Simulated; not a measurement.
**ZnCd3O and its competing phases**

All numbers below come from an electronic-structure code, DFT PBE, scalar-relativistic, plane waves, PAW. Settings: cutoff 420 eV, Γ-centred meshes spaced at most about 0.3 Å⁻¹, and about 0.25 Å⁻¹ or finer for metals (2π included), Gaussian smearing. No spin polarisation.

Energies over the elements count from the elements' standard structures at the same level (O₂ as a molecule), with no fitted energy shifts.

All energies are static (0 K, no zero-point motion).

The competitors are the elements and 6 reference phases of this chemical system (from databases or known types: CdO, CdO2, Zn5O12, ZnCdO2, ZnO, ZnO2), relaxed at the same level; other known phases may be missing.

The candidate was reached from: random cell.

```cif
data_structure
_symmetry_space_group_name_H-M 'Pm-3m'
_symmetry_Int_Tables_number 221
_cell_length_a 4.6375
_cell_length_b 4.6375
_cell_length_c 4.6375
_cell_angle_alpha 90.000
_cell_angle_beta 90.000
_cell_angle_gamma 90.000
_cell_volume 99.74
loop_
_atom_site_label
_atom_site_type_symbol
_atom_site_symmetry_multiplicity
_atom_site_Wyckoff_symbol
_atom_site_fract_x
_atom_site_fract_y
_atom_site_fract_z
_atom_site_occupancy
Zn1 Zn 1 b 0.50000 0.50000 0.50000 1
Cd1 Cd 3 d 0.50000 0.00000 0.00000 1
O1 O 1 a 0.00000 0.00000 0.00000 1
```

**Question.** Into what would it decompose?

**Answer.** Its formation energy is -0.043 eV/atom. The lowest competing mixture at this composition is this:

```json
{"phase": "Cd", "space group": "-", "source": "element", "share of atoms": "0.6000", "ΔE_f (eV/atom)": "-0.0060"}
{"phase": "ZnO", "space group": "P6_3mc (No. 186)", "source": "Materials Project", "share of atoms": "0.4000", "ΔE_f (eV/atom)": "-1.424"}
```

The lowest database cell of Cd (-0.0060) lies slightly below the reference, hence the non-zero entry.

The mixture lies at -0.573 eV/atom, and the candidate lies 0.53 eV/atom above it. The candidate matches no cell in the subsets of the Crystallography Open Database and the Materials Project at hand. A phase this far over the hull is unlikely to be made. It has the antiperovskite type.
